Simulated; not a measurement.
An input:

Input:
```yaml
crystal:
  lattice:
    - [0.0, 1.785, 1.785]
    - [1.785, 0.0, 1.785]
    - [1.785, 1.785, 0.0]
  atoms:
    - { symbol: C, position: [0.5, 0.5, 0.5] }
    - { symbol: C, position: [0.75, 0.75, 0.75] }
kpoints:
  mp_grid: { grid: [11, 11, 11] }
basis: { xc_grid: 2 }
hamiltonian:
  xc: pbe
  pseudopotentials: { kind: paw }
scf:
  occupations: { method: gaussian, width: 0.05 }
relax:
  f_tol: 0.02
  max_steps: 150
  cell: {}
output: { eigenvalues: true }
```

Question: How many symmetry operations and irreducible k-points will the run report?

Answer: 48 operations, 56 of 1331 k-points.

Question: With a cutoff of 420 eV, how many plane waves at Γ?

Answer: 229.

It took around 4 core-seconds (rough) on shared server cores.

Space group Fd-3m (diamond). The cell was relaxed with PBE under the symmetry of its start.

Potentials: the later of the program's two PAW sets.

The program is a plane-wave DFT code.
